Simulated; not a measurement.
Input file for the program:

Input:
```yaml
crystal:
  lattice:
    - [-3.301534089, 3.301534089, 3.301534089]
    - [3.301534089, -3.301534089, 3.301534089]
    - [3.301534089, 3.301534089, -3.301534089]
  atoms:
    - { symbol: Si, position: [0.2043004637, 0.2043004637, 0.2043004637] }
    - { symbol: Si, position: [0.5, 0.0, 0.2956995363] }
    - { symbol: Si, position: [0.2956995363, 0.5, 0.0] }
    - { symbol: Si, position: [0.0, 0.2956995363, 0.5] }
    - { symbol: Si, position: [0.7956995363, 0.7956995363, 0.7956995363] }
    - { symbol: Si, position: [0.5, 0.0, 0.7043004637] }
    - { symbol: Si, position: [0.7043004637, 0.5, 0.0] }
    - { symbol: Si, position: [0.0, 0.7043004637, 0.5] }
kpoints:
  mp_grid: { grid: [18, 18, 18] }
hamiltonian:
  xc: pbesol
  pseudopotentials: { paw: { folder: ./paw }, kind: paw }
scf:
  occupations: { method: fermi_dirac, width: 0.1 }
elastic: { mode: relaxed_ion, stencil: two_point, amplitude: 0.005, f_tol: 0.0005 }
```

Output (shortened):

```
Pseudopotential: Si, paw, valence charge 4
Functional definition: PBEsol
Crystal: 8 atoms, lattice volume = 143.949 Å³
Basis set: ecut = 420 eV, 2779 PW (Γ), exchange–correlation on 80×80×80 points (8 copies of the dense FFT grid, shifted against one another)
Bands: 24, of which v1, the nominal top of the filled ones, is band 16 counted from 1 (15 counted from 0)
Symmetry: 24 space group operations
Space group: Ia-3 (ITA 206), of the structure as read, at distance tolerance 5.2e-5 Å
k-points: 295 of 5832
SCF 1 converged in 10 iterations: F = -4971.016805 eV  dr2 = 5.87e-15
relax step   1: F+E_penalty+E_count = -4971.01680517 eV  Δ(F+E_penalty+E_count) = +0.000e0 eV  max|allowed force component| = 2.288e-2 eV/Å  Δτ_max = 0.0000 Å  (10 SCF iters, accepted)
Crystal: 8 atoms, lattice volume = 143.949 Å³
SCF 2 converged in 8 iterations: F = -4971.017135 eV  dr2 = 3.21e-15
relax step   2: F+E_penalty+E_count = -4971.01713456 eV  Δ(F+E_penalty+E_count) = -3.294e-4 eV  max|allowed force component| = 1.109e-2 eV/Å  Δτ_max = 0.0014 Å  (8 SCF iters, accepted)
Crystal: 8 atoms, lattice volume = 143.949 Å³
SCF 3 converged in 7 iterations: F = -4971.017237 eV  dr2 = 3.92e-15
relax step   3: F+E_penalty+E_count = -4971.01723737 eV  Δ(F+E_penalty+E_count) = -1.028e-4 eV  max|allowed force component| = 1.949e-4 eV/Å  Δτ_max = 0.0013 Å  (7 SCF iters, accepted)
Crystal: 8 atoms, lattice volume = 143.949 Å³
SCF 4 converged in 9 iterations: F = -4971.017237 eV  dr2 = 5.26e-14
Crystal: 8 atoms, lattice volume = 143.229 Å³
Symmetry: 8 space group operations
k-points: 865 of 5832
SCF 5 converged in 9 iterations: F = -4971.015491 eV  dr2 = 2.65e-15
relax step   1: F+E_penalty+E_count = -4971.01549119 eV  Δ(F+E_penalty+E_count) = +0.000e0 eV  max|allowed force component| = 4.009e-2 eV/Å  Δτ_max = 0.0000 Å  (9 SCF iters, accepted)
Crystal: 8 atoms, lattice volume = 143.229 Å³
SCF 6 converged in 7 iterations: F = -4971.015819 eV  dr2 = 1.90e-14
relax step   2: F+E_penalty+E_count = -4971.01581866 eV  Δ(F+E_penalty+E_count) = -3.275e-4 eV  max|allowed force component| = 8.428e-3 eV/Å  Δτ_max = 0.0026 Å  (7 SCF iters, accepted)
Crystal: 8 atoms, lattice volume = 143.229 Å³
SCF 7 converged in 6 iterations: F = -4971.015839 eV  dr2 = 4.92e-14
relax step   3: F+E_penalty+E_count = -4971.01583890 eV  Δ(F+E_penalty+E_count) = -2.024e-5 eV  max|allowed force component| = 2.219e-4 eV/Å  Δτ_max = 0.0005 Å  (6 SCF iters, accepted)
Crystal: 8 atoms, lattice volume = 143.229 Å³
SCF 8 converged in 6 iterations: F = -4971.015839 eV  dr2 = 1.35e-14
Crystal: 8 atoms, lattice volume = 144.668 Å³
Basis set: ecut = 420 eV, 2835 PW (Γ), exchange–correlation on 80×80×80 points (8 copies of the dense FFT grid, shifted against one another)
SCF 9 converged in 9 iterations: F = -4971.014474 eV  dr2 = 2.99e-15
relax step   1: F+E_penalty+E_count = -4971.01447412 eV  Δ(F+E_penalty+E_count) = +0.000e0 eV  max|allowed force component| = 3.795e-2 eV/Å  Δτ_max = 0.0000 Å  (9 SCF iters, accepted)
Crystal: 8 atoms, lattice volume = 144.668 Å³
SCF 10 converged in 7 iterations: F = -4971.014790 eV  dr2 = 1.28e-14
relax step   2: F+E_penalty+E_count = -4971.01479003 eV  Δ(F+E_penalty+E_count) = -3.159e-4 eV  max|allowed force component| = 9.359e-4 eV/Å  Δτ_max = 0.0021 Å  (7 SCF iters, accepted)
Crystal: 8 atoms, lattice volume = 144.668 Å³
SCF 11 converged in 5 iterations: F = -4971.014790 eV  dr2 = 9.67e-14
relax step   3: F+E_penalty+E_count = -4971.01479025 eV  Δ(F+E_penalty+E_count) = -2.172e-7 eV  max|allowed force component| = 3.620e-5 eV/Å  Δτ_max = 0.0001 Å  (5 SCF iters, accepted)
Crystal: 8 atoms, lattice volume = 144.668 Å³
SCF 12 converged in 5 iterations: F = -4971.014790 eV  dr2 = 9.39e-14
Crystal: 8 atoms, lattice volume = 143.948 Å³
Basis set: ecut = 420 eV, 2803 PW (Γ), exchange–correlation on 80×80×80 points (8 copies of the dense FFT grid, shifted against one another)
Symmetry: 4 space group operations
k-points: 1550 of 5832
SCF 13 converged in 9 iterations: F = -4971.016128 eV  dr2 = 1.07e-14
relax step   1: F+E_penalty+E_count = -4971.01612808 eV  Δ(F+E_penalty+E_count) = +0.000e0 eV  max|allowed force component| = 3.815e-2 eV/Å  Δτ_max = 0.0000 Å  (9 SCF iters, accepted)
Crystal: 8 atoms, lattice volume = 143.948 Å³
SCF 14 converged in 8 iterations: F = -4971.016495 eV  dr2 = 6.55e-15
relax step   2: F+E_penalty+E_count = -4971.01649520 eV  Δ(F+E_penalty+E_count) = -3.671e-4 eV  max|allowed force component| = 7.497e-3 eV/Å  Δτ_max = 0.0029 Å  (8 SCF iters, accepted)
Crystal: 8 atoms, lattice volume = 143.948 Å³
SCF 15 converged in 7 iterations: F = -4971.016551 eV  dr2 = 4.25e-14
relax step   3: F+E_penalty+E_count = -4971.01655106 eV  Δ(F+E_penalty+E_count) = -5.586e-5 eV  max|allowed force component| = 1.570e-3 eV/Å  Δτ_max = 0.0015 Å  (7 SCF iters, accepted)
Crystal: 8 atoms, lattice volume = 143.948 Å³
SCF 16 converged in 7 iterations: F = -4971.016557 eV  dr2 = 6.20e-15
relax step   4: F+E_penalty+E_count = -4971.01655692 eV  Δ(F+E_penalty+E_count) = -5.857e-6 eV  max|allowed force component| = 2.380e-4 eV/Å  Δτ_max = 0.0007 Å  (7 SCF iters, accepted)
Crystal: 8 atoms, lattice volume = 143.948 Å³
SCF 17 converged in 8 iterations: F = -4971.016557 eV  dr2 = 1.32e-14
Crystal: 8 atoms, lattice volume = 143.948 Å³
SCF 18 converged in 9 iterations: F = -4971.016128 eV  dr2 = 1.07e-14
relax step   1: F+E_penalty+E_count = -4971.01612808 eV  Δ(F+E_penalty+E_count) = +0.000e0 eV  max|allowed force component| = 3.815e-2 eV/Å  Δτ_max = 0.0000 Å  (9 SCF iters, accepted)
Crystal: 8 atoms, lattice volume = 143.948 Å³
SCF 19 converged in 8 iterations: F = -4971.016557 eV  dr2 = 6.40e-15
relax step   2: F+E_penalty+E_count = -4971.01655677 eV  Δ(F+E_penalty+E_count) = -4.287e-4 eV  max|allowed force component| = 8.920e-4 eV/Å  Δτ_max = 0.0032 Å  (8 SCF iters, accepted)
Crystal: 8 atoms, lattice volume = 143.948 Å³
SCF 20 converged in 6 iterations: F = -4971.016557 eV  dr2 = 2.76e-14
relax step   3: F+E_penalty+E_count = -4971.01655695 eV  Δ(F+E_penalty+E_count) = -1.815e-7 eV  max|allowed force component| = 3.983e-5 eV/Å  Δτ_max = 0.0001 Å  (6 SCF iters, accepted)
Crystal: 8 atoms, lattice volume = 143.948 Å³
SCF 21 converged in 6 iterations: F = -4971.016557 eV  dr2 = 2.93e-15
SCF converged after 9 iterations
Stability not checked: this state was not tested for a lower state beside it, because too few of the mixer's solves of this state at the end of the SCF gave a …
Free energy (F): -4971.017237 eV
Harris-Foulkes:  -4971.017237 eV  (|F-HF|=9.09e-13)
Internal energy: -4970.981396 eV  (E = F + TS)
E sigma→0 (E₀):  -4970.999317 eV
Entropy (-TS):   -0.035842 eV (-4.480 meV/atom)
Fermi energy:    7.595632 eV
--- Per-component energies (eV) ---
  E_band       = 70.940608
  E_kinetic    = 325.042594
  E_local      = -111.850496  (includes V_loc(G=0)·N_el)
  E_nonlocal   = 182.428074
  E_hartree    = 35.552981
  E_xc         = -448.253588
  E_vxc        = -383.640072  (∫ρ·V_xc dr)
  E_paw        = -3981.325577  (= ΣΔE_a)
  E_vpaw       = -12.145758  (= ΣTr[D̂ρ^β])
  E_aug_tail   = 0.000305  (compensation charges beyond the density's cutoff)
  E_ewald      = -972.828175
  E_core_change = 0.252486  (= ΣΔE_core)
  E_smearing   = -0.035842  (= −TS)
  E_closure    = 0.000000  (closes the sum)
  Σ components = -4971.017237   (vs F -4971.017237, Δ=0.00e0)
--- Forces (eV/Å), atoms counted from 1 ---
  atom   1  Si     0.00019491     0.00019491     0.00019491
  atom   2  Si    -0.00019491    -0.00019491     0.00019491
  atom   3  Si     0.00019491    -0.00019491    -0.00019491
  atom   4  Si    -0.00019491     0.00019491    -0.00019491
  atom   5  Si    -0.00019491    -0.00019491    -0.00019491
  atom   6  Si     0.00019491     0.00019491    -0.00019491
  atom   7  Si    -0.00019491     0.00019491     0.00019491
  atom   8  Si     0.00019491    -0.00019491     0.00019491
  max |Σ_I F_I| component: 8.67e-18 eV/Å
--- Stress (GPa, compression-positive) ---
       -0.117092       0.000000       0.000000
        0.000000      -0.117092       0.000000
        0.000000       0.000000      -0.117092
  P = ⅓ Tr σ = -0.1171 GPa (-1.171 kbar)
--- Band table (eV; the first three rows and the last of 295) ---
  k-point 0: bands = ["-5.1583", "-0.7117", "-0.3286", "-0.3286", "-0.3286", "1.1504", "1.1504", "1.1504", "2.5804", "2.5804", "3.4557", "3.4557", "3.4557", "6.1740", "6.1740", "6.8324", "9.3428", "9.3428", "9.3428", "11.3961", "11.3961", "11.3961", "13.0520", "13.0520"]
  k-point 1: bands = ["-5.1391", "-0.7909", "-0.4301", "-0.3870", "-0.2722", "1.1158", "1.1956", "1.2396", "2.5436", "2.6186", "3.5177", "3.5411", "3.5774", "6.0715", "6.1379", "6.7576", "9.3584", "9.4678", "9.4729", "11.2239", "11.2251", "11.3098", "13.0404", "13.0647"]
  k-point 2: bands = ["-5.0815", "-0.9841", "-0.6611", "-0.5289", "-0.1673", "1.0234", "1.3018", "1.4723", "2.4737", "2.7368", "3.6897", "3.7614", "3.9073", "5.8074", "5.9902", "6.6330", "9.4026", "9.7663", "9.8030", "10.7884", "10.8331", "11.0894", "12.6655", "12.9900"]
  k-point 294: bands = ["-2.6741", "-2.6741", "-2.6741", "-1.3253", "-1.3253", "-1.3253", "2.5822", "3.9631", "3.9631", "3.9631", "5.0021", "5.0021", "5.0021", "6.9888", "7.8845", "7.8845", "7.8845", "10.5115", "10.5115", "10.5115", "10.5814", "10.5931", "10.5931", "10.5931"]
--- Elastic constants: 2 strain directions × 2 members + reference (group order 24) ---
  dense FFT box of the reference and of every strained cell: 40×40×40
  strains applied: 11, 23; error gains: componentwise 1.00 (the most a stress slope's error grows in a printed constant), spectral 1.73 (1 for all six strains …
  reference relaxed by the batch: 3 steps …
  largest displacement 2.7e-3 Å; the constants are those of the deck's cell at these positions:
  atoms:
    - { symbol: Si, position: [0.2047758904509327, 0.2047758904509327, 0.2047758904509327] }
    - { symbol: Si, position: [0.5, 0.0, 0.2952241095490673] }
    - { symbol: Si, position: [0.2952241095490673, 0.5, 0.0] }
    - { symbol: Si, position: [0.0, 0.2952241095490673, 0.5] }
    - { symbol: Si, position: [0.7952241095490673, 0.7952241095490673, 0.7952241095490673] }
    - { symbol: Si, position: [0.5000000000000001, 0.0, 0.7047758904509328] }
    - { symbol: Si, position: [0.7047758904509328, 0.5000000000000001, 0.0] }
    - { symbol: Si, position: [0.0, 0.7047758904509328, 0.5000000000000001] }
  C = ∂σ_k/∂η_j (tension-positive GPa; Voigt order 11 22 33 23 13 12):
       171.204     49.634     49.640      0.000      0.000      0.000
        49.640    171.204     49.634      0.000      0.000      0.000
        49.634     49.640    171.204      0.000      0.000      0.000
         0.000      0.000      0.000     60.637      0.000      0.000
         0.000      0.000      0.000      0.000     60.637      0.000
         0.000      0.000      0.000      0.000      0.000     60.637
  reference stress σ⁰ (GPa):      0.117      0.117      0.117      0.000      0.000      0.000
  moduli (Voigt/Reuss/Hill, GPa): K = 90.16/90.16/90.16   G = 60.70/60.70/60.70   E = 148.71   ν = 0.225
  mechanically stable: yes (min eigenvalue of sym C = 60.64 GPa)
  strain η (Voigt 11):  stress-route row diagonal C_11 = 171.20 GPa, energy-path curvature d²(F+E_count+ΔE)/dδ²/Ω₀ = 171.21 GPa
         δ    σ_11 (GPa)             F (eV)   n_scf  n_hpsi   n_pw
    -5.000e-3      -0.7421       -4971.0158389       6  320715   2823   relax 3 steps, max|allowed force component| 2.22e-4 eV/Å
     5.000e-3       0.9700       -4971.0147903       5  323102   2852   relax 3 steps, max|allowed force component| 3.62e-5 eV/Å
  strain η (Voigt 23):  stress-route row diagonal C_44 = 60.64 GPa, energy-path curvature d²(F+E_count+ΔE)/dδ²/Ω₀ = 60.58 GPa
         δ    σ_23 (GPa)             F (eV)   n_scf  n_hpsi   n_pw
    -5.000e-3      -0.3032       -4971.0165569       8  645919   2838   relax 4 steps, max|allowed force component| 2.38e-4 eV/Å
     5.000e-3       0.3032       -4971.0165569       6  599556   2838   relax 3 steps, max|allowed force component| 3.98e-5 eV/Å
```

Cost: around 22 core-minutes (rough) on shared cores.

The workflow started from an entry of the Crystallography Open Database (COD), which files this formula under 3 space groups. It is not the phase usual at ambient conditions (space group No. 227). The cell was relaxed with PBEsol under the symmetry of its start; its stability against distortions is not shown here. As this level gives no gap, shear constants depend on the k-mesh and smearing (Fermi–Dirac, 0.1 eV here).

Potentials: the earlier of the program's two PAW sets. The files were generated under PBE; for other functionals the program regenerates the frozen cores, and for LDA and PBEsol the local potential too.

The program is a plane-wave DFT code.
